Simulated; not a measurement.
Input file for the program:

Input:
```yaml
crystal:
  lattice:
    - [-1.614018, 1.614018, 5.46427]
    - [1.614018, -1.614018, 5.46427]
    - [1.614018, 1.614018, -5.46427]
  atoms:
    - { symbol: Nb, position: [0.5, 0.5, 0.0] }
    - { symbol: Nb, position: [0.25, 0.75, 0.5] }
    - { symbol: P, position: [0.916, 0.916, 0.0] }
    - { symbol: P, position: [0.666, 0.166, 0.5] }
kpoints:
  mp_grid: { grid: [10, 10, 10] }
basis: { xc_grid: 2 }
hamiltonian:
  xc: pbesol
  pseudopotentials: { kind: paw }
scf:
  occupations: { method: gaussian, width: 0.05 }
relax:
  f_tol: 0.02
  max_steps: 150
  cell: {}
output: { eigenvalues: true }
```

Output (shortened):

```
basis.fft_grid_basis auto: the FFT boxes are laid along the combinations [[1, 0, 1], [0, 1, 1], [0, 0, 1]] of the cell's own vectors, 3.228, 3.228 and 5.922 Å …
Pseudopotential: Nb, paw, valence charge 13
Pseudopotential: P, paw, valence charge 5
Functional definition: PBEsol
Crystal: 4 atoms, lattice volume = 56.939 Å³
Basis set: ecut = 420 eV, 1119 PW (Γ), FFT grids on a1+a3, a2+a3, a3, exchange–correlation on 48×48×80 points (8 copies of the dense FFT grid, shifted against one another)
Bands: 22, of which v1, the nominal top of the filled ones, is band 18 counted from 1 (17 counted from 0)
Symmetry: 8 space group operations
Space group: I41md (ITA 109), of the structure as read, at distance tolerance 3.8e-5 Å
k-points: 102 of 1000 (time reversal used)
SCF 1 converged in 6 iterations: F = -10475.059991 eV  dr2 = 1.01e-8
relax step   1: F+E_penalty+E_count = -10475.05999138 eV  Δ(F+E_penalty+E_count) = +0.000e0 eV  max|allowed force component| = 3.838e-1 eV/Å  Δτ_max = 0.0000 Å  P = +21.982 GPa  Ω = 56.939 Å³  (6 SCF iters, dr2 threshold 1.00e-7 eV, accepted)
Crystal: 4 atoms, lattice volume = 64.041 Å³
Basis set: ecut = 420 eV, 1231 PW (Γ), FFT grids on a1+a3, a2+a3, a3, exchange–correlation on 48×48×80 points (8 copies of the dense FFT grid, shifted against one another)
SCF 2 converged in 6 iterations: F = -10475.369201 eV  dr2 = 5.45e-9
relax step   2: F+E_penalty+E_count = -10475.36920095 eV  Δ(F+E_penalty+E_count) = -3.092e-1 eV  max|allowed force component| = 8.310e-2 eV/Å  Δτ_max = 0.0033 Å  P = -5.372 GPa  Ω = 64.041 Å³  energy of the carried Pulay correction = -1.476e-3 eV  (6 SCF …
Crystal: 4 atoms, lattice volume = 62.461 Å³
Basis set: ecut = 420 eV, 1215 PW (Γ), FFT grids on a1+a3, a2+a3, a3, exchange–correlation on 48×48×80 points (8 copies of the dense FFT grid, shifted against one another)
SCF 3 converged in 6 iterations: F = -10475.400060 eV  dr2 = 8.18e-10
relax step   3: F+E_penalty+E_count = -10475.40006034 eV  Δ(F+E_penalty+E_count) = -3.086e-2 eV  max|allowed force component| = 1.163e-2 eV/Å  Δτ_max = 0.0065 Å  P = -0.836 GPa  Ω = 62.461 Å³  energy of the carried Pulay correction = -1.163e-3 eV  (6 SCF …
Crystal: 4 atoms, lattice volume = 62.230 Å³
SCF 4 converged in 6 iterations: F = -10475.401269 eV  dr2 = 1.31e-10
relax step   4: F+E_penalty+E_count = -10475.40126927 eV  Δ(F+E_penalty+E_count) = -1.209e-3 eV  max|allowed force component| = 4.723e-3 eV/Å  Δτ_max = 0.0015 Å  P = +0.076 GPa  Ω = 62.230 Å³  energy of the carried Pulay correction = -1.116e-3 eV  (6 SCF …
Crystal: 4 atoms, lattice volume = 62.243 Å³
SCF 5 converged in 6 iterations: F = -10475.401333 eV  dr2 = 1.15e-11
relax step   5: F+E_penalty+E_count = -10475.40133278 eV  Δ(F+E_penalty+E_count) = -6.350e-5 eV  max|allowed force component| = 9.027e-4 eV/Å  Δτ_max = 0.0007 Å  P = -0.009 GPa  Ω = 62.243 Å³  energy of the carried Pulay correction = -1.119e-3 eV  (6 SCF …
Crystal: 4 atoms, lattice volume = 62.243 Å³
Basis set: ecut = 420 eV, 1215 PW (Γ), FFT grids on a1+a3, a2+a3, a3, exchange–correlation on 48×48×90 points (8 copies of the dense FFT grid, shifted against one another)
SCF 6 converged in 8 iterations: F = -10475.402901 eV  dr2 = 6.24e-17
relax step   6: F+E_penalty+E_count = -10475.40290056 eV  Δ(F+E_penalty+E_count) = -1.568e-3 eV  max|allowed force component| = 9.380e-4 eV/Å  Δτ_max = 0.0000 Å  P = +0.025 GPa  Ω = 62.243 Å³  stress off target by 2.96e-2 GPa  SCF on the basis re-selected at …
SCF converged after 8 iterations
Stability not checked: this state was not tested for a lower state beside it, because too few of the mixer's solves of this state at the end of the SCF gave a …
Free energy (F): -10475.402901 eV
Harris-Foulkes:  -10475.402901 eV  (|F-HF|=0.00e0)
Internal energy: -10475.401606 eV  (E = F + TS)
E sigma→0 (E₀):  -10475.402253 eV
Entropy (-TS):   -0.001295 eV (-0.324 meV/atom)
Fermi energy:    15.350424 eV
--- Per-component energies (eV) ---
  E_band       = -128.259509
  E_kinetic    = 937.360662
  E_local      = -1688.873692  (includes V_loc(G=0)·N_el)
  E_nonlocal   = 309.037551
  E_hartree    = 549.431036
  E_xc         = -475.689578
  E_vxc        = -552.608906  (∫ρ·V_xc dr)
  E_paw        = -7143.430231  (= ΣΔE_a)
  E_vpaw       = -232.037216  (= ΣTr[D̂ρ^β])
  E_aug_tail   = 0.000021  (compensation charges beyond the density's cutoff)
  E_ewald      = -2963.706984
  E_core_change = 0.469610  (= ΣΔE_core)
  E_smearing   = -0.001295  (= −TS)
  E_closure    =  0.000000  (closes the sum)
  Σ components = -10475.402901   (vs F -10475.402901, Δ=0.00e0)
--- Forces (eV/Å), atoms counted from 1 ---
  atom   1  Nb     0.00000000     0.00000000     0.00093797
  atom   2  Nb     0.00000000     0.00000000     0.00093797
  atom   3  P      0.00000000     0.00000000    -0.00093797
  atom   4  P      0.00000000     0.00000000    -0.00093797
  max |Σ_I F_I| component: 6.49e-9 eV/Å
--- Stress (GPa, compression-positive) ---
        0.022545       0.000000       0.000000
        0.000000       0.022545       0.000000
        0.000000       0.000000       0.029618
  P = ⅓ Tr σ = 0.0249 GPa (0.249 kbar)
--- Band table (eV; the first three rows and the last of 102) ---
  k-point 0: bands = ["-39.3683", "-39.3231", "-15.7233", "-15.4865", "-15.4865", "-15.3315", "-15.3315", "-15.2762", "2.4761", "5.0345", "9.0435", "12.2231", "13.0758", "13.0758", "13.1154", "13.5830", "13.9874", "13.9874", "16.1793", "17.0122", "18.1383", "18.6180"]
  k-point 1: bands = ["-39.3633", "-39.3205", "-15.7078", "-15.5175", "-15.5093", "-15.3623", "-15.3541", "-15.2734", "2.7564", "5.1217", "9.1864", "11.8312", "12.7866", "12.8895", "12.9200", "13.4745", "14.0842", "14.2234", "15.8037", "16.3931", "18.1017", "18.1966"]
  k-point 2: bands = ["-39.3502", "-39.3140", "-15.6758", "-15.5939", "-15.5579", "-15.4312", "-15.4100", "-15.2787", "3.4907", "5.2684", "9.7052", "10.9110", "11.5975", "12.3232", "12.4462", "13.6208", "14.4985", "14.6466", "15.4958", "15.9721", "17.5265", "18.6119"]
  k-point 101: bands = ["-39.3458", "-39.3458", "-15.5040", "-15.5040", "-15.4969", "-15.4969", "-15.3207", "-15.3207", "3.5130", "3.5130", "11.2751", "11.2751", "12.5376", "12.5376", "12.5756", "12.5756", "14.8666", "14.8666", "16.5666", "16.5666", "17.7844", "17.7844"]
--- Relaxed structure (5 steps of the walk, 5 accepted, 1 SCFs on fresh bases) ---
  F+E_penalty+E_count = -10475.40290056 eV   max|allowed force component| = 9.380e-4 eV/Å   (the final SCF, on the basis selected at the relaxed cell)
  cell:  # Å, volume = 62.2430 Å³
    - [-1.6594977290363346, 1.6594977290363346, 5.6503698957795585]
    - [1.6594977290363346, -1.6594977290363346, 5.6503698957795585]
    - [1.6594977290363346, 1.6594977290363346, -5.6503698957795585]
  atoms:
    - { symbol: Nb, position: [0.49918122954215266, 0.49918122954215266, 0.0] }
    - { symbol: Nb, position: [0.2491812295421527, 0.7491812295421528, 0.5000000000000001] }
    - { symbol: P, position: [0.9168187704578475, 0.9168187704578475, 0.0] }
    - { symbol: P, position: [0.6668187704578473, 0.16681877045784732, 0.5] }
```

Space group I4_1md. The cell was relaxed with PBEsol under the symmetry of its start. The run is not spin-polarised. Spin–orbit coupling is left out wherever it is not named.

Potentials: the later of the program's two PAW sets.

The program is a plane-wave DFT code.
